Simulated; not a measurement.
A starting guess for HfN:

```yaml
crystal:
  lattice:
    - [-1.48689, 1.48689, 5.03386]
    - [1.48689, -1.48689, 5.03386]
    - [1.48689, 1.48689, -5.03386]
  atoms:
    - { symbol: Hf, position: [0.50000, 0.50000, 0.00000] }
    - { symbol: Hf, position: [0.25000, 0.75000, 0.50000] }
    - { symbol: N, position: [0.91600, 0.91600, 0.00000] }
    - { symbol: N, position: [0.66600, 0.16600, 0.50000] }
```

What pressure and largest force component does the unnamed program at the PBE level (PAW) find here?

23.4 GPa and 0.70 eV/Å.

Cell and atoms are relaxed under the start's symmetry. What changes?

The volume grows by 8.8 % and the energy changes by -133 meV/atom; space group I4_1md. Structure at the end of this first relaxation, on a coarse k-mesh:
```yaml
crystal:
  lattice:
    - [-1.49474, 1.49474, 5.42017]
    - [1.49474, -1.49474, 5.42017]
    - [1.49474, 1.49474, -5.42017]
  atoms:
    - { symbol: Hf, position: [0.50463, 0.50463, 0.00000] }
    - { symbol: Hf, position: [0.25463, 0.75463, 0.50000] }
    - { symbol: N, position: [0.91137, 0.91137, 0.00000] }
    - { symbol: N, position: [0.66137, 0.16137, 0.50000] }
```

A made-up cell: these elements were put on the sites of a structure type; neither database checked (COD, Materials Project) lists it. It is not the phase usual at ambient conditions (space group No. 225). Symmetry was held in the PBE relaxation; whether a distortion lowers the energy is not shown. No spin polarisation was allowed. Spin–orbit coupling is left out wherever it is not named.

Potentials: the later of the program's two PAW sets.
